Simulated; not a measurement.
Relax this structure to zero stress and force, keeping its symmetry:

```
CELL_PARAMETERS angstrom
0.00000 3.45300 3.45300
3.45300 0.00000 3.45300
3.45300 3.45300 0.00000
ATOMIC_POSITIONS crystal
Hf 0.50000 0.50000 0.50000
Hf 0.75000 0.75000 0.75000
Ni 0.12500 0.12500 0.12500
Ni 0.62500 0.12500 0.12500
Ni 0.12500 0.12500 0.62500
Ni 0.12500 0.62500 0.12500
```

The calculation used an electronic-structure code, DFT PBEsol, scalar-relativistic, plane waves, PAW.

Settings: cutoff 420 eV, Γ-centred mesh 10×10×10 on the computed 6-atom cell, Gaussian smearing of 0.10 eV; no spin polarisation.

Q: What does it relax to?

A: The volume falls by 0.43 Å³/atom to 13.30 Å³/atom, and the energy falls by 8.0 meV/atom. Final structure:
```
CELL_PARAMETERS angstrom
0.00000 3.41687 3.41687
3.41687 0.00000 3.41687
3.41687 3.41687 0.00000
ATOMIC_POSITIONS crystal
Hf 0.50000 0.50000 0.50000
Hf 0.75000 0.75000 0.75000
Ni 0.12500 0.12500 0.12500
Ni 0.62500 0.12500 0.12500
Ni 0.12500 0.12500 0.62500
Ni 0.12500 0.62500 0.12500
```

Spin–orbit coupling is left out, which can shift energies with elements as heavy as these.

A run of the PBEsol cell relaxation behind this (6 atoms in its input) took 1.7 min on one thread of Arm Neoverse V1, with a peak memory of 0.53 GiB. Launch command: `dft run input.yaml --threads 1 --pin off --max-ram 2560MiB --backend cpu --events-out ev --progress --plain --runs-dir out`. The host was shared, and the program was a development build.
